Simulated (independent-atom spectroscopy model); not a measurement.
Neutron scattering length density of DyC₂

Material: DyC₂, density 7.482 g/cm³ (from a DFT-relaxed cell). Calculated from tabulated bound coherent scattering lengths (real part) and cross sections, with absorption scaled as 1/v; nuclear scattering only. The compound holds a resonant absorber, so the scattering length and the 1/v rule are uncertain.

Wavelength 1.54 Å.

```
Scattering length density                                : 7.29 × 10⁻⁶ Å⁻²
Absorption coefficient                                   : 20.6 cm⁻¹
Incoherent coefficient                                   : 1.31 cm⁻¹
N × coherent cross section (no crystal structure)        : 1.14 cm⁻¹
1/e length, absorption and incoherent                    : 0.457 mm
X-ray scattering length density at Cu Kα (rₑNΣf₁, Henke) : 46.5 × 10⁻⁶ Å⁻²
```
